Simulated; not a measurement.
Question: Each is relaxed and computed with PBEsol (plane waves, PAW). Which alone has an imaginary phonon mode on a q-mesh?
(A) ZrPbO3, cubic perovskite
(B) CoAgO2, P6_3/mmc (Co on 2a, Ag on 2c, O on 4f)
(C) MgO, rock salt
(D) CeO2, fluorite

Answer: A, ZrPbO3, cubic perovskite. ZrPbO3: gap 2.34 eV, lowest mode -176 cm⁻¹; MgO: gap 4.62 eV (direct), lowest mode 0 cm⁻¹; CeO2: gap 1.98 eV (indirect), lowest mode 0 cm⁻¹; CoAgO2: gap 0.26 eV (indirect), lowest mode 0 cm⁻¹. In CeO2 the 4f shell is treated as valence and is formally empty. Standing as an ambient phase not checked: ZrPbO3, cubic perovskite; CoAgO2, P6_3/mmc (Co on 2a, Ag on 2c, O on 4f). Unstable at this level: ZrPbO3, cubic perovskite. All cells were relaxed under the symmetry of their starts (and spin orders); stability against distortions was tested only by the phonons on the q-mesh. Rows with no word on spin ran without spin polarisation. No Hubbard U is applied. Scalar-relativistic: spin–orbit coupling is off unless named, which matters more the heavier the elements.

Potentials: the later of the program's two PAW sets.
